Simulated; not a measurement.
Input:

Input:
```yaml
crystal:
  lattice:
    - [5.0719554851, 0.0, 0.0]
    - [-2.5359777426, 4.392442297, 0.0]
    - [0.0, 0.0, 16.8903442677]
  atoms:
    - { symbol: Rb, position: [0.0, 0.0, 0.0] }
    - { symbol: Rb, position: [0.0, 0.0, 0.5] }
    - { symbol: Rb, position: [0.3333333333, 0.6666666667, 0.75] }
    - { symbol: Rb, position: [0.6666666667, 0.3333333333, 0.25] }
kpoints:
  mp_grid: { grid: [9, 9, 3] }
  band_path:
    path:
      - [[0.0, 0.0, 0.0], [0.5, 0.0, 0.0], [0.3333333333, 0.3333333333, 0.0], [0.0, 0.0, 0.0], [0.0, 0.0, 0.5], [0.5, 0.0, 0.5], [0.3333333333, 0.3333333333, 0.5], [0.0, 0.0, 0.5]]  # Γ-M-K-Γ-A-L-H-A
      - [[0.5, 0.0, 0.5], [0.5, 0.0, 0.0]]  # L-M
      - [[0.3333333333, 0.3333333333, 0.5], [0.3333333333, 0.3333333333, 0.0]]  # H-K
    npoints: 12
hamiltonian:
  xc: r2scan
  dispersion: d4
  pseudopotentials: { kind: paw }
scf:
  n_extra_bands: 8
  convergence: { dr2_threshold: 0.0000000001 }
  occupations: { method: gaussian, width: 0.1 }
checkpoint: { write: metal.run }
output:
  forces: true
  stress: true
  eigenvalues: true
  cutoff_correction: 700 eV
  dos:
    e_range: [-15.0, 12.0]
    de: 0.05
    nscf_kmesh: { grid: [14, 14, 4] }
    projected: { site_lists: { cell: [Rb] } }
```

Output (shortened):

```
Pseudopotential: Rb, paw, valence charge 9
Functional definition: r2SCAN
Crystal: 4 atoms, lattice volume = 376.288 Å³
Basis set: ecut = 500 eV, 9601 PW (Γ), exchange–correlation on 160×160×500 points (64 copies of the dense FFT grid, shifted against one another)
Bands: 26, of which v1, the nominal top of the filled ones, is band 18 counted from 1 (17 counted from 0)
Symmetry: 24 space group operations
Space group: P63/mmc (ITA 194), of the structure as read, at distance tolerance 7.2e-5 Å
k-points: 24 of 243
SCF iter   1: F=—  HF=-13112.055486 eV  |F-HF|=—  |Δ(HF+E_count)|=         —  Δρ=2.27e-3  dr2=7.72e-3  dr2_τ=2.33e-3  ethr=1.77e-3  ⟨swp⟩=9.8  Hψ=3460  notcnv=0  defer=1
preconditioner: auto → Kerker (q_TF=auto, 1.845 Å⁻¹)
SCF iter   2: F=—  HF=-13112.067722 eV  |F-HF|=—  |Δ(HF+E_count)|=   1.22e-2  Δρ=1.46e-3  dr2=3.47e-3  dr2_τ=3.02e-4  ethr=2.15e-5  ⟨swp⟩=2.0  Hψ=1387  notcnv=0  defer=53
SCF iter   3: F=—  HF=-13112.074055 eV  |F-HF|=—  |Δ(HF+E_count)|=   6.33e-3  Δρ=2.73e-4  dr2=3.43e-4  dr2_τ=5.64e-5  ethr=9.65e-6  ⟨swp⟩=2.0  Hψ=924  notcnv=0  defer=53
SCF iter   4: F=—  HF=-13112.074107 eV  |F-HF|=—  |Δ(HF+E_count)|=   5.25e-5  Δρ=8.89e-5  dr2=1.04e-4  dr2_τ=9.05e-6  ethr=9.52e-7  ⟨swp⟩=2.8  Hψ=1015  notcnv=0  defer=53
SCF iter   5: F=—  HF=-13112.074153 eV  |F-HF|=—  |Δ(HF+E_count)|=   4.57e-5  Δρ=5.74e-5  dr2=1.27e-5  dr2_τ=2.80e-6  ethr=2.90e-7  ⟨swp⟩=2.7  Hψ=893  notcnv=0  defer=53
SCF iter   6: F=—  HF=-13112.074157 eV  |F-HF|=—  |Δ(HF+E_count)|=   3.80e-6  Δρ=7.08e-6  dr2=3.12e-7  dr2_τ=1.08e-8  ethr=3.52e-8  ⟨swp⟩=2.6  Hψ=886  notcnv=0  defer=53
SCF iter   7: F=—  HF=-13112.074112 eV  |F-HF|=—  |Δ(HF+E_count)|=   4.45e-5  Δρ=6.74e-6  dr2=8.68e-8  dr2_τ=3.81e-8  ethr=8.66e-10  ⟨swp⟩=2.0  Hψ=918  notcnv=0  defer=53
SCF iter   8: F=—  HF=-13112.074112 eV  |F-HF|=—  |Δ(HF+E_count)|=   5.22e-8  Δρ=1.13e-6  dr2=1.27e-8  dr2_τ=3.72e-10  ethr=2.41e-10  ⟨swp⟩=2.5  Hψ=965  notcnv=0  defer=53
SCF iter  10: F=-13112.074112 eV  HF=-13112.074112 eV  |F-HF|=2.73e-11  |Δ(HF+E_count)|=   1.45e-9  Δρ=8.32e-8  dr2=5.27e-11  dr2_τ=2.07e-12  ethr=1.00e-12  ⟨swp⟩=10.5  Hψ=3655  notcnv=0
SCF 1 converged in 10 iterations: F = -13112.074112 eV  dr2 = 5.27e-11
NSCF: frozen V_eff on 111 k-points
NSCF: frozen V_eff on 72 k-points
SCF converged after 10 iterations
Free energy (F): -13112.074112 eV
Harris-Foulkes:  -13112.074112 eV  (|F-HF|=2.73e-11)
Internal energy: -13112.054556 eV  (E = F + TS)
E sigma→0 (E₀):  -13112.064334 eV
Entropy (-TS):   -0.019556 eV (-4.889 meV/atom)
Estimated correction to a cutoff of 700 eV: -0.007798 eV
Fermi energy:    1.879484 eV
--- Per-component energies (eV) ---
  E_band       = -504.242487
  E_kinetic    = 765.117635
  E_local      = -2860.168321  (includes V_loc(G=0)·N_el)
  E_nonlocal   = 689.993153
  E_hartree    = 806.338529
  E_xc         = -492.042098
  E_vxc        = -594.956407  (∫ρ·V_xc dr)
  E_paw        = -10539.277448  (= ΣΔE_a)
  E_vpaw       = -150.072263  (= ΣTr[D̂ρ^β])
  E_aug_tail   = -0.000002  (compensation charges beyond the density's cutoff)
  E_vtau       = 33.166618  (kinetic-family band-sum trace: ∫τ·v_τ [+ j·A + Jᵃ·Aᵃ] dr)
  E_ewald      = -1481.345461
  E_disp       = -0.082833  (pairwise vdW)
  E_core_change = -0.587710  (= ΣΔE_core)
  E_smearing   = -0.019556  (= −TS)
  E_closure    = 0.000000  (closes the sum)
  Σ components = -13112.074112   (vs F -13112.074112, Δ=0.00e0)
  [band-id]    e_kinetic+e_local+e_nonlocal+2·e_hartree+e_vxc+e_vpaw+e_augmentation_tail+e_vtau = -504.242530   (vs E_band -504.242487, Δ=-4.29e-5)
--- Forces (eV/Å), atoms counted from 1 ---
  atom   1  Rb     0.00000000     0.00000000     0.00000000
  atom   2  Rb     0.00000000     0.00000000     0.00000000
  atom   3  Rb     0.00000000     0.00000000     0.00000000
  atom   4  Rb     0.00000000     0.00000000     0.00000000
  max |Σ_I F_I| component: 1.16e-18 eV/Å
--- Stress (GPa, compression-positive) ---
        0.000371       0.000000       0.000000
        0.000000       0.000371       0.000000
        0.000000       0.000000       0.000328
  P = ⅓ Tr σ = 0.0004 GPa (0.004 kbar)
--- Band table (eV; the first three rows and the last of 24) ---
  k-point 0: bands = ["-28.2599", "-28.2584", "-28.2580", "-28.2566", "-11.8206", "-11.7799", "-11.7792", "-11.7484", "-11.7484", "-11.7433", "-11.7433", "-11.7431", "-11.7431", "-11.7380", "-11.7380", "-11.7376", "-0.1946", "0.4823", "0.4826", "2.0728", …
  k-point 1: bands = ["-28.2596", "-28.2591", "-28.2574", "-28.2568", "-11.8152", "-11.8002", "-11.7587", "-11.7477", "-11.7477", "-11.7458", "-11.7458", "-11.7433", "-11.7406", "-11.7406", "-11.7387", "-11.7387", "-0.1166", "0.1132", "0.9709", "1.5494", …
  k-point 2: bands = ["-28.2595", "-28.2581", "-28.2577", "-28.2564", "-11.8172", "-11.7808", "-11.7802", "-11.7565", "-11.7509", "-11.7498", "-11.7493", "-11.7462", "-11.7453", "-11.7450", "-11.7394", "-11.7387", "-0.0666", "0.6018", "0.6022", "2.2080", …
  k-point 23: bands = ["-28.2555", "-28.2555", "-28.2551", "-28.2551", "-11.8042", "-11.8042", "-11.8035", "-11.7970", "-11.7941", "-11.7941", "-11.7863", "-11.7863", "-11.7629", "-11.7595", "-11.7595", "-11.7563", "2.6655", "2.6655", "2.7576", "2.8444", …
```

Cost: around 100 core-seconds (rough) on shared cores.

Space group P6_3/mmc (dhcp (α-La type)). The workflow started from a Materials Project entry (that database holds measured and hypothetical structures alike); the Crystallography Open Database copy checked does not list it. It is not the phase usual at ambient conditions (space group No. 229). Symmetry was held in the r²SCAN+D4 relaxation; whether a distortion lowers the energy is not shown. The pairwise dispersion correction was not fitted to metals. Spin–orbit coupling is left out wherever it is not named.

Potentials: the later of the program's two PAW sets.

The program is a plane-wave DFT code.
